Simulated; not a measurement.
TiP4Si2:
```yaml
crystal:
  lattice:
    - [3.53764, 0.00000, 0.00000]
    - [-1.76882, 3.06369, 0.00000]
    - [0.00000, 0.00000, 45.00000]
  atoms:
    - { symbol: P, position: [0.33333, 0.66667, 0.39674] }
    - { symbol: Si, position: [0.66667, 0.33333, 0.41886] }
    - { symbol: P, position: [0.66667, 0.33333, 0.46833] }
    - { symbol: Ti, position: [0.00000, 0.00000, 0.50000] }
    - { symbol: P, position: [0.33333, 0.66667, 0.53167] }
    - { symbol: Si, position: [0.33333, 0.66667, 0.58114] }
    - { symbol: P, position: [0.66667, 0.33333, 0.60326] }
```
The layer is periodic in x and y and isolated along z.

Relaxed with PBE. Special points in fractions of this cell's reciprocal vectors: Γ (0.000, 0.000, 0.000); M (0.500, 0.000, 0.000); K (0.333, 0.333, 0.000).

Problem. List the band energies nearest the Fermi level at these points for PBE in a plane-wave PAW code.

Solution. In eV from the Fermi level; about four levels below and three above (degenerate sets whole), none deeper than 8.9 eV; points with the same levels are listed once.

| k | below | above |
|---|---|---|
| Γ | -1.44 -1.44 -1.34 -1.34 -1.33 | 0.46 0.73 0.73 |
| M | -1.71 -1.29 -0.44 -0.28 | 1.18 1.28 1.69 |
| K | -3.34 -2.07 -1.71 -1.71 | 1.33 1.33 1.35 |

Space group P-3m1 (MA2Z4 (octahedral core, outer Z over the far inner Z)-type). The layer was typed in or built on a layer type; whether it exists free-standing was not checked. The cell was relaxed with PBE under the symmetry of its start; its stability against distortions is not shown here. The run is not spin-polarised.

Potentials: the later of the program's two PAW sets.
